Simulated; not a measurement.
Problem. MgSe (wurtzite, P6_3mc) is relaxed with plane-wave PAW PBEsol. What lattice parameters of the conventional cell result?

Solution. a = 4.220 Å, c = 6.783 Å.

Problem. Give the free coordinates with the occupied sites.

Solution. In one choice of origin and axes:

| atom | site | symmetry | x | y | z |
|---|---|---|---|---|---|
| Mg | 2b | 3m. | 0.6667 | 0.3333 | 0.4976 |
| Se | 2b | 3m. | 0.3333 | 0.6667 | 0.3774 |

Problem. Is it a metal or does it have a gap at this level?

Solution. A gap of 2.52 eV, direct.

The workflow started from a Materials Project entry (that database holds measured and hypothetical structures alike); the Crystallography Open Database copy checked does not list it. COD files the formula under space group No. 225, so this cell is another polymorph or a model. Whether it is the stable phase at ambient conditions was not checked. Symmetry was held in the PBEsol relaxation; whether a distortion lowers the energy is not shown. Scalar-relativistic: spin–orbit coupling is off unless named, which matters more the heavier the elements.

Potentials: the later of the program's two PAW sets.
